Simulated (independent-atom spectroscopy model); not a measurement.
# X-ray reflectivity of InSb / Ag / Pt / InP

Calculated: specular X-ray reflectivity by Parratt recursion with Névot-Croce roughness and Henke factors; no beam divergence or background; θ is the grazing angle of incidence, not 2θ. Photon energy 8047.8 eV; layers from the top.

```tsv
layer	density (g/cm³)	thickness (nm)	roughness of its top (nm)
InSb	5.28	11.5	0.3
Ag	9.45	5.95	0.5
Pt	20.97	1.75	0.58
InP	4.81	substrate	0.45
```

(θ (°), log₁₀ R): (0.100, -0.03), (0.150, -0.05), (0.200, -0.08), (0.250, -0.11), (0.300, -0.19), (0.350, -0.44), (0.400, -1.06), (0.450, -0.62), (0.500, -0.72), (0.550, -1.32), (0.600, -1.92), (0.650, -1.58), (0.700, -1.80), (0.750, -2.34), (0.800, -1.87), (0.850, -1.64), (0.900, -1.75), (0.950, -2.09), (1.000, -2.29), (1.050, -2.16), (1.100, -2.20), (1.150, -2.54), (1.200, -3.14), (1.250, -2.86), (1.300, -2.63), (1.350, -2.74), (1.400, -3.09), (1.450, -3.14), (1.500, -2.90), (1.550, -2.89), (1.600, -3.15), (1.650, -3.72), (1.700, -3.84), (1.750, -3.57), (1.800, -3.67), (1.850, -4.28), (1.900, -4.66), (1.950, -3.95), (2.000, -3.82), (2.050, -4.06)

The reflectivity stays below one half from 0.35° on. Away from its ends the grid shows 8 minima deeper than 0.02 in log₁₀ R, and log₁₀ R is -4.1 at 2.05°.
